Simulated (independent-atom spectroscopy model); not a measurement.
# X-ray reflectivity of TiO₂ / Hf / CuO / BaTiO₃ / SiC

Simulated: specular X-ray reflectivity by Parratt recursion with Névot-Croce roughness and Henke factors; no beam divergence or background; θ is the grazing angle of incidence, not 2θ. Photon energy 17479.3 eV; layers from the top.

```
 layer  density (g/cm³)  thickness (nm)  roughness of its top (nm)
  TiO₂             4.18              15                          1
    Hf            11.38            3.49                       0.19
   CuO             5.96            32.8                       0.23
BaTiO₃             5.19            2.04                       0.68
   SiC             3.21       substrate                       0.68
```

| θ (°) | log₁₀ R |
| --- | --- |
| 0.06 | -0.01 |
| 0.07 | -0.01 |
| 0.08 | -0.01 |
| 0.09 | -0.01 |
| 0.1 | -0.01 |
| 0.11 | -0.02 |
| 0.12 | -0.02 |
| 0.13 | -0.03 |
| 0.14 | -0.05 |
| 0.15 | -0.13 |
| 0.16 | -0.51 |
| 0.17 | -0.98 |
| 0.18 | -0.69 |
| 0.19 | -0.86 |
| 0.2 | -0.69 |
| 0.21 | -0.74 |
| 0.22 | -1.04 |
| 0.23 | -1.19 |
| 0.24 | -1.27 |
| 0.25 | -1.51 |
| 0.26 | -1.78 |
| 0.27 | -1.80 |
| 0.28 | -1.56 |
| 0.29 | -1.43 |
| 0.3 | -1.48 |
| 0.31 | -1.62 |
| 0.32 | -1.69 |
| 0.33 | -1.72 |
| 0.34 | -1.86 |
| 0.35 | -2.12 |
| 0.36 | -2.35 |
| 0.37 | -2.40 |
| 0.38 | -2.30 |
| 0.39 | -2.23 |
| 0.4 | -2.25 |
| 0.41 | -2.31 |
| 0.42 | -2.34 |
| 0.43 | -2.37 |
| 0.44 | -2.46 |
| 0.45 | -2.64 |

The reflectivity stays below one half from 0.16° on. Away from its ends the grid shows 4 minima deeper than 0.02 in log₁₀ R, and log₁₀ R is -2.6 at 0.45°. Above the critical angle this step would barely resolve the fastest fringes.
